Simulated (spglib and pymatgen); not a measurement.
Space group R-3m, hexagonal axes (No. 166); a = b = 3.6657 Å, c = 19.6073 Å, α = β = 90.00°, γ = 120.00°

```csv
atom,site,symmetry,x,y,z
Ni,3a,-3m,0.0000,0.0000,0.0000
Br,6c,3m,0.0000,0.0000,0.2611
```

### Question
Expand the sites to the full conventional cell.

### Answer
9 atoms, in fractional coordinates:

```json
[
 {"atom": "Ni", "x": "0.0000", "y": "0.0000", "z": "0.0000"},
 {"atom": "Ni", "x": "0.3333", "y": "0.6667", "z": "0.6667"},
 {"atom": "Ni", "x": "0.6667", "y": "0.3333", "z": "0.3333"},
 {"atom": "Br", "x": "0.0000", "y": "0.0000", "z": "0.2611"},
 {"atom": "Br", "x": "0.0000", "y": "0.0000", "z": "0.7389"},
 {"atom": "Br", "x": "0.3333", "y": "0.6667", "z": "0.4056"},
 {"atom": "Br", "x": "0.3333", "y": "0.6667", "z": "0.9278"},
 {"atom": "Br", "x": "0.6667", "y": "0.3333", "z": "0.0722"},
 {"atom": "Br", "x": "0.6667", "y": "0.3333", "z": "0.5944"}
]
```

Structure: Materials Project mp-27637, relaxed with DFT. Analysis: spglib and pymatgen, 0.01 Å.
